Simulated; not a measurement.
CdBr2 in space group R-3m (No. 166; Cd on 3a, Br on 6c) under volume change, DFT-r²SCAN+D4 with PAW potentials, shape and atoms relaxed at each volume.

```json
[
 {"V (Å³/atom)": "26.687", "E − E(relaxed) (meV/atom)": "17.6", "P (GPa)": "2.51", "gap on the k-mesh (eV)": "3.45"},
 {"V (Å³/atom)": "27.567", "E − E(relaxed) (meV/atom)": "6.9", "P (GPa)": "1.42", "gap on the k-mesh (eV)": "3.44"},
 {"V (Å³/atom)": "28.447", "E − E(relaxed) (meV/atom)": "1.5", "P (GPa)": "0.60", "gap on the k-mesh (eV)": "3.45"},
 {"V (Å³/atom)": "29.326", "E − E(relaxed) (meV/atom)": "0.0", "P (GPa)": "0.00", "gap on the k-mesh (eV)": "3.47"},
 {"V (Å³/atom)": "30.206", "E − E(relaxed) (meV/atom)": "1.2", "P (GPa)": "-0.40", "gap on the k-mesh (eV)": "3.50"},
 {"V (Å³/atom)": "31.086", "E − E(relaxed) (meV/atom)": "4.0", "P (GPa)": "-0.63", "gap on the k-mesh (eV)": "3.53"},
 {"V (Å³/atom)": "31.966", "E − E(relaxed) (meV/atom)": "7.8", "P (GPa)": "-0.75", "gap on the k-mesh (eV)": "3.56"}
]
```

Task: What does a third-order Birch–Murnaghan fit give for V₀, B₀ and B′?

Result: V₀ = 29.34 Å³/atom, B₀ = 15.8 GPa, B′ = 12.0.

The first step of the workflow began from a Materials Project structure, measured or hypothetical; the Crystallography Open Database files this formula in space group No. 166, but the cells were not matched. Whether it is the stable phase at ambient conditions was not checked. The r²SCAN+D4 relaxation kept the symmetry of its start; its stability against distortions is not shown here. Spin–orbit coupling is left out wherever it is not named.

Potentials: the later of the program's two PAW sets.
